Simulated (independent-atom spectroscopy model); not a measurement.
Calculated: specular X-ray reflectivity by Parratt recursion with Névot-Croce roughness and Henke factors; no beam divergence or background; θ is the grazing angle of incidence, not 2θ. Photon energy 8047.8 eV (λ = 1.5406 Å).

Question: A film of HfO₂ lies on GaAs (density 5.32 g/cm³, roughness 0.23 nm). What thickness, density and surface roughness give this curve?

(θ (°), log₁₀ R): (0.090, -0.01), (0.130, -0.02), (0.170, -0.03), (0.210, -0.04), (0.250, -0.05), (0.290, -0.06), (0.330, -0.09), (0.370, -0.15), (0.410, -0.51), (0.450, -0.85), (0.490, -1.29), (0.530, -1.57), (0.570, -1.47), (0.610, -2.13), (0.650, -2.11), (0.690, -1.95), (0.730, -2.46), (0.770, -2.84), (0.810, -2.39), (0.850, -2.59), (0.890, -3.52), (0.930, -3.00), (0.970, -2.81), (1.010, -3.27), (1.050, -4.17), (1.090, -3.26), (1.130, -3.25), (1.170, -3.98), (1.210, -4.28), (1.250, -3.56), (1.290, -3.68), (1.330, -4.72), (1.370, -4.38), (1.410, -3.88), (1.450, -4.08), (1.490, -5.24), (1.530, -4.53), (1.570, -4.18), (1.610, -4.44), (1.650, -5.28)

Answer: The curve was made with thickness 27.5 nm, density 9.56 g/cm³ and roughness 0.83 nm. In a fit the fringe spacing fixes the thickness, the fringe contrast, and the critical angle where the film's is the higher one, the density, and the decay at high angle the roughness. Three successive clear minima on this grid, from 1.21° to 1.49°, give λ/(2Δsin θ) ≈ 32 nm without a refraction correction.
